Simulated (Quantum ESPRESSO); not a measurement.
Quadrupole interaction in LaF3

```
LaF3
1.0
    7.16720     0.00000     0.00000
   -3.58360     6.20698     0.00000
    0.00000     0.00000     7.33176
La F
6 18
Cartesian
  1.22487   2.12154   5.49882
  2.35873   4.08543   1.83294
  4.71745   0.00000   5.49882
  2.44975   0.00000   1.83294
 -2.35873   4.08543   5.49882
 -1.22487   2.12154   1.83294
  0.00000   0.00000   5.49882
  0.00000   0.00000   1.83294
  0.00000   4.13798   5.99540
  3.58360   2.06899   1.33636
  3.58360   2.06899   5.00224
  0.00000   4.13798   2.32952
 -1.14797   5.85963   4.26269
  4.73157   0.34734   3.06907
 -0.91701   2.28299   4.26269
  4.50061   3.92399   3.06907
  2.06498   4.27133   4.26269
  1.51862   1.93565   3.06907
  5.64858   1.93565   6.73495
 -2.06498   4.27133   0.59681
  2.43563   0.34734   6.73495
  1.14797   5.85963   0.59681
  2.66659   3.92399   6.73495
  0.91701   2.28299   0.59681
```
The cell comes from the Materials Project (a computed structure). It is LaF3 in P-3c1; whether this form has been observed was not checked. Stability against distortions was not tested. The run has no spin polarisation.

Principal values are ordered |Vxx| ≤ |Vyy| ≤ |Vzz|, η = (Vxx − Vyy)/Vzz, and C_Q = eQVzz/h is given by its size. Cores are frozen. Against all-electron runs on small test molecules, this scheme's |Vzz| missed by −6 to +4 % (−29 % in KF) on F. La had no test against all-electron runs. Spin–orbit coupling is left out, a limit on La.

Quadrupole moments taken as inputs (sizes, barn, from the tables of PySCF and pymatgen): ¹³⁹La 0.2.

Task: What do the calculations give at each independent site (field gradients by PBE PAW (JTH datasets; density from pw.x of a modified build of Quantum ESPRESSO, gradients reconstructed from it by a script), 30 Ha, k-mesh 4×4×3 through Γ)?

Result: 
```csv
site,site symmetry,Vzz (a.u.),η_Q,∣C_Q∣ (MHz)
"La (atoms 1, 2, 3, 4, 5, 6)",2,-0.366,0.84,17.2 (¹³⁹La)
"F1 (atoms 7, 8)",32,-0.256,0.00,–
"F2 (atoms 9, 10, 11, 12)",3,-0.354,0.00,–
"F3 (atoms 13, 14, 15, 16, 17, 18, …)",1,-0.213,0.41,–
```
